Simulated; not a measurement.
BiIrS in space group P2_13 (No. 198; Bi on 4a, Ir on 4a, S on 4a) at seven volumes, plane-wave PAW PBEsol, atoms relaxed at each in a fixed cubic cell. One row is withheld.

| V (Å³/atom) | P (GPa) |
|---|---|
| 17.496 | ? |
| 18.073 | 10.56 |
| 18.649 | 4.80 |
| 19.226 | -0.01 |
| 19.803 | -3.99 |
| 20.380 | -7.35 |
| 20.957 | -10.11 |

Problem. Fit the shown pressures and predict the withheld one.

Solution. P = (3/2)B₀(x^(7/2) − x^(5/2))[1 + (3/4)(B′ − 4)(x − 1)] with x = (V₀/V)^(2/3). Least squares on the six rows gives V₀ = 19.226 Å³/atom, B₀ = 146 GPa, B′ = 5.08. At V = 17.496, x = 1.0649 and P = 17.50 GPa. The run itself gave 17.46 GPa.

The workflow started from a Materials Project entry (that database holds measured and hypothetical structures alike); the Crystallography Open Database copy checked does not list it. Its standing as an ambient phase is unchecked. The PBEsol relaxation kept the symmetry of its start; whether a distortion lowers the energy is not shown. The run is not spin-polarised. Spin–orbit coupling is left out wherever it is not named.

Potentials: the later of the program's two PAW sets.
